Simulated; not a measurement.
In HSE06 (plane waves, PAW), BaAg2SnSe4 in the orthorhombic phase (I222; Ba on 2a, Ag on 4j, Sn on 2c, Se on 8k) relaxes to a = 7.139 Å, b = 7.642 Å, c = 8.478 Å. Sn has 4 nearest neighbours from 2.53 Å (tetrahedral).

The Kohn–Sham gap is 0.98 eV (indirect).

The workflow started from a Materials Project entry (that database holds measured and hypothetical structures alike); the Crystallography Open Database files this formula in space group No. 23, but the cells were not matched. Whether it is the stable phase at ambient conditions was not checked. The cell was relaxed with HSE06 under the symmetry of its start; whether a distortion lowers the energy is not shown. No spin polarisation was allowed. The hybrid was solved on a coarse mesh, the path and, where they were found, the r²SCAN edge points; its band edges are the extreme levels among these. Spin–orbit coupling is left out wherever it is not named.

Potentials: the later of the program's two PAW sets.
